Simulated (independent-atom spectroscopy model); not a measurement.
**Eu₂Co₄Si₃Ge: photoelectron survey**

Material: Eu₂Co₄Si₃Ge, density 7.326 g/cm³ (from a DFT-relaxed cell). Simulated without chemical shifts from Dirac-Slater cross sections, dipole angular factors and TPP-2M paths; analyser transmission is flat. The TPP-2M gap parameter is set to 0, which shortens the paths if the solid is an insulator. At this photon energy non-dipole terms are ignored and TPP-2M is extrapolated. Listed are full shells bound by more than 14 eV, with kinetic energy above 150 eV and area above 1 % of the strongest (a doublet is listed only if both partners pass the cuts on binding and kinetic energy, and then whole if its stronger partner passes 1 %); Auger lines and the 2s levels of N, O and F are left out, and shallow levels are bands in real solids.

Conditions: photon energy 2984.3 eV, 54.7° between source and analyser.

| binding energy (eV) | assignment | relative intensity |
| --- | --- | --- |
| 22.0 | Eu 5p | 4.9 |
| 32.0 | Eu 5s | 1.8 |
| 58.9 | Co 3p3/2 | 8.8 |
| 59.9 | Co 3p1/2 | 4.7 |
| 99.2 | Si 2p3/2 | 1.8 |
| 99.8 | Si 2p1/2 | 0.90 |
| 101.0 | Co 3s | 9.1 |
| 120.8 | Ge 3p3/2 | 4.7 |
| 124.9 | Ge 3p1/2 | 2.5 |
| 127.7 | Eu 4d5/2 | 22.2 |
| 133.0 | Eu 4d3/2 | 15.8 |
| 149.7 | Si 2s | 6.1 |
| 180.1 | Ge 3s | 3.6 |
| 257.0 | Eu 4p3/2 | 22.3 |
| 284.0 | Eu 4p1/2 | 11.5 |
| 360.0 | Eu 4s | 9.5 |
| 778.1 | Co 2p3/2 | 61.0 |
| 793.2 | Co 2p1/2 | 32.0 |
| 925.1 | Co 2s | 46.4 |
| 1127.5 | Eu 3d5/2 | 100.0 |
| 1158.6 | Eu 3d3/2 | 70.4 |
| 1217.0 | Ge 2p3/2 | 27.7 |
| 1248.1 | Ge 2p1/2 | 14.5 |
| 1414.6 | Ge 2s | 13.9 |
| 1481.0 | Eu 3p3/2 | 63.3 |
| 1614.0 | Eu 3p1/2 | 29.2 |
| 1800.0 | Eu 3s | 18.7 |
| 1839.0 | Si 1s | 52.2 |
